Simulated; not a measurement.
Input file for the program:

Input:
```yaml
crystal:
  lattice:
    - [6.720096513, 0.0, 0.0]
    - [0.0, 6.720096513, 0.0]
    - [0.0, 0.0, 26.0]
  periodic: [true, true, false]
  atoms:
    - { symbol: Pt, position: [0.0, 0.0, 0.5] }
    - { symbol: Pt, position: [0.5, 0.5, 0.5] }
    - { symbol: Sb, position: [0.1432773462, 0.6432773462, 0.5] }
    - { symbol: Sb, position: [0.8567226538, 0.3567226538, 0.5] }
    - { symbol: Sb, position: [0.6432773462, 0.8567226538, 0.5] }
    - { symbol: Sb, position: [0.3567226538, 0.1432773462, 0.5] }
kpoints:
  mp_grid: { grid: [10, 10, 1] }
hamiltonian:
  xc: pbe
  pseudopotentials: { kind: paw }
scf:
  occupations: { method: fermi_dirac, width: 0.1 }
phonons:
  method: dfpt
  response_accuracy: low
  eigenvectors: true
  rigid_motions: translations
```

Output (shortened):

```
Pseudopotential: Pt, paw, valence charge 18
Pseudopotential: Sb, paw, valence charge 15
Functional definition: PBE
Crystal: 6 atoms, lattice volume = 1174.152 Å³
Basis set: ecut = 420 eV, 22935 PW (Γ), exchange–correlation on 96×96×360 points (8 copies of the dense FFT grid, shifted against one another)
Bands: 58, of which v1, the nominal top of the filled ones, is band 48 counted from 1 (47 counted from 0)
Symmetry: 16 space group operations
k-points: 52 of 100 (irreducible under 1 space group operation, time reversal used)
SCF iter   1: F=—  HF=-50983.610012 eV  |F-HF|=—  |Δ(HF+E_count)|=         —  Δρ=1.89e-3  dr2=5.11e-2  ethr=1.77e-3  ⟨swp⟩=17.5  Hψ=20377  notcnv=0  defer=26
preconditioner: auto → LDOS
SCF iter   2: F=—  HF=-50983.602551 eV  |F-HF|=—  |Δ(HF+E_count)|=   7.46e-3  Δρ=1.70e-3  dr2=5.68e-2  ethr=5.33e-5  ⟨swp⟩=3.6  Hψ=8058  notcnv=0  defer=82
SCF iter   3: F=—  HF=-50983.594771 eV  |F-HF|=—  |Δ(HF+E_count)|=   7.78e-3  Δρ=7.53e-4  dr2=1.04e-2  ethr=5.33e-5  ⟨swp⟩=3.8  Hψ=7004  notcnv=0  defer=82
SCF iter   4: F=—  HF=-50983.593264 eV  |F-HF|=—  |Δ(HF+E_count)|=   1.51e-3  Δρ=1.10e-4  dr2=2.38e-4  ethr=1.08e-5  ⟨swp⟩=3.0  Hψ=4959  notcnv=0  defer=82
SCF iter   5: F=—  HF=-50983.593212 eV  |F-HF|=—  |Δ(HF+E_count)|=   5.20e-5  Δρ=4.96e-5  dr2=3.86e-5  ethr=2.48e-7  ⟨swp⟩=4.6  Hψ=8084  notcnv=0  defer=82
SCF iter   6: F=—  HF=-50983.593212 eV  |F-HF|=—  |Δ(HF+E_count)|=   3.84e-7  Δρ=8.59e-6  dr2=9.91e-7  ethr=4.02e-8  ⟨swp⟩=2.9  Hψ=5854  notcnv=0  defer=82
SCF iter   7: F=—  HF=-50983.593090 eV  |F-HF|=—  |Δ(HF+E_count)|=   1.22e-4  Δρ=1.43e-6  dr2=4.02e-8  ethr=1.03e-9  ⟨swp⟩=4.2  Hψ=7384  notcnv=0  defer=75
SCF iter   8: F=—  HF=-50983.593090 eV  |F-HF|=—  |Δ(HF+E_count)|=   3.11e-8  Δρ=3.21e-7  dr2=1.03e-9  ethr=4.18e-11  ⟨swp⟩=3.6  Hψ=6887  notcnv=0  defer=75
SCF iter  10: F=-50983.593090 eV  HF=-50983.593090 eV  |F-HF|=2.91e-11  |Δ(HF+E_count)|=   1.72e-9  Δρ=1.20e-8  dr2=1.90e-12  ethr=1.00e-12  ⟨swp⟩=27.8  Hψ=23923  notcnv=0
SCF 1 converged in 10 iterations: F = -50983.593090 eV  dr2 = 1.90e-12
DFPT response loops at Γ: preconditioner auto → none (partly filled bands, converged f_vac=0.810); β = 0.50; Broyden in place of MSR1
the run's response loops start from zero, take more passes and end by a threshold …
SCF converged after 10 iterations
Free energy (F): -50983.593090 eV
Harris-Foulkes:  -50983.593090 eV  (|F-HF|=2.91e-11)
Internal energy: -50983.542785 eV  (E = F + TS)
E sigma→0 (E₀):  -50983.567938 eV
Entropy (-TS):   -0.050304 eV (-8.384 meV/atom)
Fermi energy:    -4.945110 eV
--- Per-component energies (eV) ---
  E_band       = -2814.437421
  E_kinetic    = 2103.155903
  E_local      = -118876.182287  (includes V_loc(G=0)·N_el)
  E_nonlocal   = 1852.811387
  E_hartree    = 57829.415222
  E_xc         = -1074.270143
  E_vxc        = -986.369980  (∫ρ·V_xc dr)
  E_paw        = -37216.015497  (= ΣΔE_a)
  E_vpaw       = -2566.683400  (= ΣTr[D̂ρ^β])
  E_aug_tail   = 0.000383  (compensation charges beyond the density's cutoff)
  E_ewald      = 44397.542247
  E_smearing   = -0.050304  (= −TS)
  E_closure    = 0.000000  (closes the sum)
  Σ components = -50983.593090   (vs F -50983.593090, Δ=0.00e0)
  [band-id]    e_kinetic+e_local+e_nonlocal+2·e_hartree+e_vxc+e_vpaw+e_augmentation_tail = -2814.437551   (vs E_band -2814.437421, Δ=-1.30e-4)
--- Band table (eV; the first three rows and the last of 52) ---
  k-point 0: bands = ["-103.1040", "-103.1039", "-57.5645", "-57.5645", "-57.5633", "-57.5633", "-56.9221", "-56.9221", "-33.9790", "-33.9785", "-33.8880", "-33.8822", "-33.8290", "-33.8290", "-33.8120", "-33.8110", "-33.8094", "-33.8094", "-33.7956", …
  k-point 1: bands = ["-103.1040", "-103.1039", "-57.5645", "-57.5645", "-57.5633", "-57.5633", "-56.9221", "-56.9221", "-33.9789", "-33.9785", "-33.8879", "-33.8824", "-33.8301", "-33.8288", "-33.8117", "-33.8113", "-33.8103", "-33.8084", "-33.7955", …
  k-point 2: bands = ["-103.1040", "-103.1039", "-57.5644", "-57.5644", "-57.5634", "-57.5634", "-56.9221", "-56.9221", "-33.9788", "-33.9784", "-33.8876", "-33.8828", "-33.8320", "-33.8283", "-33.8135", "-33.8125", "-33.8099", "-33.8060", "-33.7952", …
  k-point 51: bands = ["-103.1039", "-103.1039", "-57.5645", "-57.5645", "-57.5633", "-57.5633", "-56.9221", "-56.9221", "-33.9781", "-33.9781", "-33.8854", "-33.8854", "-33.8362", "-33.8362", "-33.8216", "-33.8216", "-33.7976", "-33.7976", "-33.7949", …
  ° read free of the cell's end (the report's vacuum.weakly_bound_levels)
--- Phonons (Γ-DFPT): 4 representative perturbations + reference, on 52 of 100 k-points (Σ response iterations 31) ---
  ASR residual: 2.648e-3 → 0.000e0 eV/Å²; symmetrization residual: 5.893e-4 eV/Å²
  ASR residual per site (eV/Å²): 2.65e-3 2.65e-3 7.88e-4 7.88e-4 7.88e-4 7.88e-4
  Γ frequencies (cm⁻¹): 0.00 0.00 0.00 29.18 29.18 32.35 64.05 89.86 89.86 94.08 161.82 161.82 182.38 189.98 197.50 213.03 214.55 214.55
  non-analytic LO–TO correction: not included (Born effective charges unavailable; polar crystals: no LO–TO splitting at Γ)
```

Cost: very roughly 40 core-minutes on shared cores.

Space group P4/mbm (planar pentagonal (Cairo)-type). The layer was typed in or built on a layer type; whether it exists free-standing was not checked. It is flat by the symmetry kept. Symmetry was held in the PBE relaxation; whether a distortion lowers the energy is not shown. No spin polarisation was allowed. As this level gives no gap, phonon frequencies hold no LO–TO term and depend on the k-mesh and smearing (Fermi–Dirac, 0.1 eV here). Scalar-relativistic: spin–orbit coupling is off unless named, which matters more the heavier the elements.

Potentials: the later of the program's two PAW sets.

The program is a plane-wave DFT code.
